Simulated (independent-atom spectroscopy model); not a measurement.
**X-ray reflectivity of TaN / MgO**

Calculated: specular X-ray reflectivity by Parratt recursion with Névot-Croce roughness and Henke factors; no beam divergence or background; θ is the grazing angle of incidence, not 2θ. Photon energy 8047.8 eV; layers from the top.

| layer | density (g/cm³) | thickness (nm) | roughness of its top (nm) |
| --- | --- | --- | --- |
| TaN | 14.08 | 1.84 | 0.61 |
| MgO | 3.58 | substrate | 0.25 |

| θ (°) | log₁₀ R |
| --- | --- |
| 0.1 | -0.02 |
| 0.15 | -0.03 |
| 0.2 | -0.04 |
| 0.25 | -0.06 |
| 0.3 | -0.47 |
| 0.35 | -0.75 |
| 0.4 | -0.94 |
| 0.45 | -1.09 |
| 0.5 | -1.22 |
| 0.55 | -1.34 |
| 0.6 | -1.45 |
| 0.65 | -1.55 |
| 0.7 | -1.65 |
| 0.75 | -1.74 |
| 0.8 | -1.84 |
| 0.85 | -1.93 |
| 0.9 | -2.02 |
| 0.95 | -2.11 |
| 1 | -2.20 |
| 1.05 | -2.29 |
| 1.1 | -2.38 |
| 1.15 | -2.47 |
| 1.2 | -2.57 |
| 1.25 | -2.66 |
| 1.3 | -2.76 |
| 1.35 | -2.85 |
| 1.4 | -2.95 |
| 1.45 | -3.05 |
| 1.5 | -3.15 |
| 1.55 | -3.26 |
| 1.6 | -3.37 |
| 1.65 | -3.48 |
| 1.7 | -3.59 |
| 1.75 | -3.70 |
| 1.8 | -3.82 |
| 1.85 | -3.93 |
| 1.9 | -4.05 |
| 1.95 | -4.17 |
| 2 | -4.28 |
| 2.05 | -4.39 |
| 2.1 | -4.50 |
| 2.15 | -4.59 |
| 2.2 | -4.68 |
| 2.25 | -4.75 |
| 2.3 | -4.82 |
| 2.35 | -4.87 |
| 2.4 | -4.91 |
| 2.45 | -4.94 |
| 2.5 | -4.97 |
| 2.55 | -4.99 |

The reflectivity stays below one half from 0.3° on. Away from its ends the grid shows no minima deeper than 0.02 in log₁₀ R, and log₁₀ R is -5.0 at 2.55°.
